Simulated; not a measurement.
ZrCu5, in the lowest among the structures calculated here: F-43m (No. 216), cF24; a = 6.7886 Å, b = 6.7886 Å, c = 6.7886 Å, α = 90.00°, β = 90.00°, γ = 90.00°; Zr 4a (0.000, 0.000, 0.000); Cu 4d (0.750, 0.750, 0.750); Cu 16e (0.376, 0.376, 0.376). These are PBEsol (plane waves to 420 eV, PAW, scalar-relativistic) values and carry that method's errors. Element references, the lowest calculated here: Zr (P6/mmm, not the ambient form), Cu (Fm-3m).

Task: Predict the formation energy of this F-43m form of ZrCu5 from the elements from PBEsol.

Result: -0.14 eV/atom.

Task: Is it stable against the other phases calculated?

Result: Yes: the most favourable decomposition, ZrCu5 → 4 Cu + ZrCu (ZrCu P-1, a hypothetical structure relaxed from a sheared cell, not the known B2 or monoclinic forms; Cu Fm-3m), costs 0.09 eV/atom.

Task: Over what range of chemical potentials is ZrCu5 stable among the phases calculated here? Give the corners of its window as Δμ = μ − μ(element).

Result: 
```csv
in equilibrium with,Δμ(Cu) (eV),Δμ(Zr) (eV)
Cu,0.0,-0.8
ZrCu,-0.1,-0.2
```

Before rounding, Σ nΔμ at every corner equals the formation energy, about -0.8 eV per formula unit (the corners above are rounded to 0.1 eV, so their sums can differ slightly); the corners carry the error of several atoms' energies, a few 0.01 eV.

Hull of the energies calculated here, no anion corrections, zero temperature, no zero-point energy; the known phases between ZrCu5 and ZrCu (Cu51Zr14, Cu8Zr3, Cu10Zr7) are not in it, and could shrink both the decomposition cost and the window, or remove them. Values are rounded to 0.01 eV/atom. The compounds carry no spin polarisation.
